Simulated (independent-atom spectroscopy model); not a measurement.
X-ray reflectivity of Al / MgO

Simulated: specular X-ray reflectivity by Parratt recursion with Névot-Croce roughness and Henke factors; no beam divergence or background; θ is the grazing angle of incidence, not 2θ. Photon energy 8047.8 eV; layers from the top.

| layer | density (g/cm³) | thickness (nm) | roughness of its top (nm) |
| --- | --- | --- | --- |
| Al | 2.42 | 42.1 | 0.94 |
| MgO | 3.58 | substrate | 0.32 |

(θ (°), log₁₀ R): (0.070, -0.01), (0.090, -0.01), (0.110, -0.01), (0.130, -0.01), (0.150, -0.01), (0.170, -0.02), (0.190, -0.03), (0.210, -0.04), (0.230, -0.18), (0.250, -0.14), (0.270, -0.31), (0.290, -0.87), (0.310, -0.96), (0.330, -1.67), (0.350, -2.53), (0.370, -1.64), (0.390, -1.64), (0.410, -2.13), (0.430, -3.40), (0.450, -2.32), (0.470, -2.09), (0.490, -2.29), (0.510, -3.04), (0.530, -3.34), (0.550, -2.63), (0.570, -2.53), (0.590, -2.81), (0.610, -3.74), (0.630, -3.55), (0.650, -2.96), (0.670, -2.90), (0.690, -3.21), (0.710, -4.27), (0.730, -3.86), (0.750, -3.29), (0.770, -3.23), (0.790, -3.54), (0.810, -4.64), (0.830, -4.22), (0.850, -3.61)

The reflectivity stays below one half from 0.27° on. Away from its ends the grid shows 7 minima deeper than 0.02 in log₁₀ R, and log₁₀ R is -3.6 at 0.85°.
